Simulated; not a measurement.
Clean, relaxed (001) surface of P, space group Cmce (No. 64) (top face towards +c; atoms held fixed, by place in the list: 1, 2, 3, 4, 5, 6):

```yaml
crystal:
  lattice:
    - [6.64505, 0.00000, 0.00000]
    - [-1.66126, 5.09576, 0.00000]
    - [0.00000, 0.00000, 22.65107]
  atoms:
    - { symbol: P, position: [0.44681, 0.78724, 0.37526] }
    - { symbol: P, position: [0.94681, 0.78724, 0.37526] }
    - { symbol: P, position: [0.19681, 0.78724, 0.44078] }
    - { symbol: P, position: [0.69681, 0.78724, 0.44078] }
    - { symbol: P, position: [0.30319, 0.21276, 0.46724] }
    - { symbol: P, position: [0.80319, 0.21276, 0.46724] }
    - { symbol: P, position: [0.04792, 0.19180, 0.53309] }
    - { symbol: P, position: [0.54792, 0.19180, 0.53309] }
    - { symbol: P, position: [0.43971, 0.76199, 0.54870] }
    - { symbol: P, position: [0.93971, 0.76199, 0.54870] }
    - { symbol: P, position: [0.17117, 0.68867, 0.60941] }
    - { symbol: P, position: [0.67117, 0.68867, 0.60941] }
```

Level of theory: DFT PBE+D3(BJ), scalar-relativistic, plane waves, PAW. Cutoff 420 eV; k points 5×6×1 on the computed 12-atom cell (Γ-centred); Gaussian smearing, width 0.10 eV; no spin polarisation. The cell repeats along c with a dipole correction in the vacuum.

E_ads counts from the clean slab and the free adsorbate (spin-polarised where it has unpaired electrons); negative means bound. With the adsorbate the cell is lengthened along c to keep the vacuum.

Problem. SiCl₂ is put at the top (P) at (0.17, 0.69) site, one adsorbate per 33.9 Å². What structure does it relax to?

Solution. E_ads = -2.27 eV. Contacts: Si–P 2.38 Å, Si–P 2.45 Å, Si–P 2.59 Å. Bonds within the adsorbate: Si–Cl 2.11 Å, Si–Cl 2.09 Å.

```
P Si Cl
1.0
     6.64505    0.00000    0.00000
    -1.66126    5.09576    0.00000
     0.00000    0.00000   25.93165
P Si Cl
12 1 2
Direct
  0.44681 0.78724 0.32778
  0.94681 0.78724 0.32778
  0.19681 0.78724 0.38502
  0.69681 0.78724 0.38502
  0.30319 0.21276 0.40813
  0.80319 0.21276 0.40813
  0.04168 0.19332 0.46735
  0.54654 0.16691 0.46379
  0.42285 0.74174 0.47843
  0.93980 0.76426 0.48659
  0.21603 0.82070 0.54037
  0.64873 0.71055 0.53828
  0.44987 0.26725 0.55652
  0.25296 0.33515 0.61493
  0.69862 0.21071 0.59948
```

Each end is the local minimum or symmetric point that its start leads to. The slab is only 5.7 Å thick, so the energies aren't converged with thickness.

For at least one of the starts the bottom face's work function also shifts by over 0.1 eV: the slab is too thin to screen the adsorbate, so the work functions aren't converged with thickness.

Wall-clock times, where recorded: PBE+D3(BJ) cell relaxation (4 atoms), 1.7 min on one thread; PBE+D3(BJ) relaxation (5 runs, 3 to 15 atoms), 57 s to 13 min each on 1 to 4 threads. They ran on various Intel Xeon processors (where recorded). Launch command of the longest: `dft run input.yaml --threads 2 --pin off --max-ram 5120MiB --backend cpu --events-out ev --progress --plain --runs-dir out`. Each time covers all that its run computed. Some hosts were shared, so the times are rough. The program was a development build.
